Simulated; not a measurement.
According to the unnamed program at the PBE level (PAW), VO₂ in the rutile structure (P4_2/mnm) relaxes to a = 4.584 Å, c = 2.839 Å. V has 6 nearest neighbours from 1.92 Å (octahedral). Against the elements it lies at -2.33 eV/atom, with no fitted shifts.

Electronic character: metallic (no gap). The magnetic state found is ferromagnetic. The net moment is 0.33 μB per atom.

The bulk modulus is 221 GPa.

This is a known high-temperature phase of the composition, computed here at zero pressure and temperature. The cell was relaxed with PBE under the symmetry of its start; its stability against distortions is not shown here. The final state is ferromagnetic, chosen from 5 collinear starts compared on coarse meshes (ties went to the first, and starts can fall back to one state), not a proven ground state. No Hubbard U is applied. The compound may be a true metal, but semilocal functionals without U, or a wrong spin order, can also close a gap. The references are the lowest solids computed at this level, not always the standard phases (solids in place of the gases).

Potentials: the earlier of the program's two PAW sets.
